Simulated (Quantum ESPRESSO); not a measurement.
Field gradients of Al2HgS4 from PBE PAW (JTH datasets; density from pw.x of a modified build of Quantum ESPRESSO, gradients reconstructed from it by a script). The input of pw.x:

```
&CONTROL
  calculation = 'scf'
  prefix = 'x'
  pseudo_dir = './pseudo'
  outdir = './out'
  tprnfor = .true.
/
&SYSTEM
  ibrav = 0
  nat = 14
  ntyp = 3
  ecutwfc = 40
  ecutrho = 160
  occupations = 'fixed'
  nbnd = 46
/
&ELECTRONS
  conv_thr = 1e-11
/
ATOMIC_SPECIES
Al 26.982 Al.GGA_PBE-JTH.UPF
Hg 200.592 Hg.GGA_PBE-JTH.UPF
S 32.060 S.GGA_PBE-JTH.UPF
CELL_PARAMETERS angstrom
    0.000000000000     5.158685000000     5.158685000000
    5.158685000000     0.000000000000     5.158685000000
    5.158685000000     5.158685000000     0.000000000000
ATOMIC_POSITIONS crystal
Al     0.125000000000     0.625000000000     0.625000000000
Al     0.625000000000     0.625000000000     0.125000000000
Al     0.625000000000     0.125000000000     0.625000000000
Al     0.625000000000     0.625000000000     0.625000000000
Hg     0.250000000000     0.250000000000     0.250000000000
Hg     0.000000000000     0.000000000000     0.000000000000
S      0.829520000000     0.390160000000     0.390160000000
S      0.859840000000     0.859840000000     0.420480000000
S      0.390160000000     0.829520000000     0.390160000000
S      0.859840000000     0.859840000000     0.859840000000
S      0.390160000000     0.390160000000     0.390160000000
S      0.859840000000     0.420480000000     0.859840000000
S      0.390160000000     0.390160000000     0.829520000000
S      0.420480000000     0.859840000000     0.859840000000
K_POINTS automatic
4 4 4 0 0 0
```
Geometry: a computed entry of the Materials Project; it was not checked against measured cells. It is Al2HgS4 in Fd-3m; whether this form has been observed was not checked. Stability against distortions was not tested.

Vzz is the sum of three terms, each taken along its main axis: the smooth valence density, the ions (nucleus and frozen core) with the augmentation charges of all other spheres, and the all-electron minus smooth density in the atom's own sphere. The split hangs on the datasets.  Cores are frozen. Against all-electron runs on small test molecules, this scheme's |Vzz| missed by −7 % on Al, −3 % on S.

```csv
site,smooth valence density,ions and other spheres,own sphere,Vzz (a.u.)
"Al (atoms 1, 2, 3, 4)",-0.130,0.123,(withheld),(withheld)
"S (atoms 7, 8, 9, 10, 11, 12, …)",-0.079,0.115,(withheld),(withheld)
```

Some entries are withheld; supply them.


- Al (atoms 1, 2, 3, 4), own sphere: -0.050
- Al (atoms 1, 2, 3, 4), Vzz (a.u.): -0.058
- S (atoms 7, 8, 9, 10, 11, 12, …), own sphere: 0.330
- S (atoms 7, 8, 9, 10, 11, 12, …), Vzz (a.u.): 0.365
